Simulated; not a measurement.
CuCl (zinc blende), relaxed with PBEsol (plane waves, PAW): a = 5.290 Å, b = 5.290 Å, c = 5.290 Å, α = 90.00°, β = 90.00°, γ = 90.00°.

```
Item                             Value
-------------------------------  -----
gap (eV)                          0.55
ΔH_f (eV/atom)                   -0.37
B₀ by P(V) fit (GPa)              62.7
K_Hill (GPa)                      62.8
G_Hill (GPa)                      11.0
ε∞                                5.59
electron conductivity mass (mₑ)   0.20
Θ_D (K)                            201
```

Problem. The same phase is relaxed and computed with r²SCAN in the same code. What are the cell and these values now?

Solution. a = 5.357 Å, b = 5.357 Å, c = 5.357 Å, α = 90.00°, β = 90.00°, γ = 90.00°.

gap (eV): 0.97
ΔH_f (eV/atom): -0.50
B₀ by P(V) fit (GPa): 56.8
K_Hill (GPa): 56.9
G_Hill (GPa): 9.2
ε∞: 4.50
electron conductivity mass (mₑ): 0.27
Θ_D (K): 185

All cells were relaxed under the symmetry of their starts (and spin orders); stability against distortions was not tested throughout. Rows with no word on spin ran without spin polarisation.

Potentials: the later of the program's two PAW sets.

The program is a plane-wave DFT code.

Formation energies count from the lowest solids of the elements computed at the same level, not from gases.
